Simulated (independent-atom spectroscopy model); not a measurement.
## Data sheet for YHg from an independent-atom model

Density 9.631 g/cm³ (from a cell in the Crystallography Open Database); formula mass 290 g/mol; mass fractions Y 30.7 %, Hg 69.3 %.

**Photoelectron survey.** Peak areas are calculated for a homogeneous solid (computed cross sections, dipole angular factors, TPP-2M paths, tabulated binding energies of the elements, no chemical shifts). The TPP-2M gap parameter is set to 0, which shortens the paths if the solid is an insulator. Listed are full shells bound by more than 14 eV, with kinetic energy above 150 eV and area above 1 % of the strongest (a doublet is listed only if both partners pass the cuts on binding and kinetic energy, and then whole if its stronger partner passes 1 %); Auger lines and the 2s levels of N, O and F are left out, and shallow levels are bands in real solids.

Conditions: photon energy 1486.7 eV, 54.7° between source and analyser.

```csv
binding energy (eV),assignment,relative intensity
23.1,Y 4p3/2,5.9
24.4,Y 4p1/2,3.1
43.8,Y 4s,3.2
64.5,Hg 5p3/2,11.4
83.1,Hg 5p1/2,4.7
99.9,Hg 4f7/2,100.0
104.0,Hg 4f5/2,78.5
127.0,Hg 5s,4.7
155.8,Y 3d5/2,32.3
157.7,Y 3d3/2,22.2
298.8,Y 3p3/2,40.3
310.6,Y 3p1/2,20.6
358.8,Hg 4d5/2,99.7
378.2,Hg 4d3/2,67.3
392.0,Y 3s,16.0
576.6,Hg 4p3/2,42.7
680.2,Hg 4p1/2,13.8
802.2,Hg 4s,11.2
```

**Core-loss edges.** Simulated for a thin specimen: atoms × partial cross section (first Born approximation, Dirac-Hartree-Slater continuum), single scattering, no white lines or giant resonances. Listed are K, p, d and f edges from 35 to 3200 eV; where a pair is split by more than 0.35 of the window only the lower edge is given, and overlap of windows is ignored.

Conditions: 100 keV beam, collection semi-angle 10 mrad, window 200 eV.

```
edge (eV)  assignment  relative intensity  cross section (b)
       64     Hg O2,3                74.9              68700
      100     Hg N6,7                80.2              73600
      156      Y M4,5               100.0              91700
      299      Y M2,3                 8.6               7860
      359     Hg N4,5                 4.6               4240
      577       Hg N3                 1.1                993
     2080        Y L3                0.10               95.5
     2295       Hg M5                0.12                112
```

**Photon attenuation.** Calculated by the mixture rule from the Elam, Ravel and Sieber tables (narrow beam).

| hν (keV) | μ/ρ (cm²/g) | half-value layer (mm) | photo (%) | coherent (%) | incoherent (%) |
| --- | --- | --- | --- | --- | --- |
| 8.048 | 184.1 | 0.00391 | 97.3 | 2.6 | 0.0 |
| 20 | 77.34 | 0.00931 | 97.5 | 2.4 | 0.1 |
| 35.5 | 17.21 | 0.0418 | 94.5 | 5.0 | 0.6 |
| 36.3 | 16.23 | 0.0444 | 94.3 | 5.1 | 0.6 |
| 59.54 | 4.405 | 0.163 | 88.9 | 8.7 | 2.4 |
| 122.1 | 2.382 | 0.302 | 90.8 | 4.9 | 4.4 |
| 140.5 | 1.683 | 0.428 | 88.6 | 5.4 | 6.0 |
| 200 | 0.7212 | 0.998 | 80.3 | 6.6 | 13.1 |
| 300 | 0.3053 | 2.36 | 65.0 | 7.4 | 27.6 |
| 361 | 0.2186 | 3.29 | 56.4 | 7.3 | 36.3 |

**X-ray optical constants.** With n = 1 − δ + iβ, δ and β are computed by summing Henke factors over the formula unit; they are rough near edges. The attenuation length counts photoabsorption alone, and no critical angle is given where β exceeds 0.3 δ.

```csv
hν (eV),δ,β,attenuation length (μm),critical angle (°)
189,5.263e-03,5.758e-03,0.0907,–
277,3.341e-03,6.540e-03,0.0545,–
286,3.296e-03,6.384e-03,0.0540,–
1486.7,5.391e-04,1.386e-04,0.479,1.88
2790,1.653e-04,7.424e-05,0.476,–
4510.8,7.728e-05,1.702e-05,1.29,0.712
7360,2.938e-05,2.990e-06,4.48,0.439
17479.3,5.146e-06,5.832e-07,9.68,0.184
```

The total electron density is 2.38 per Å³.
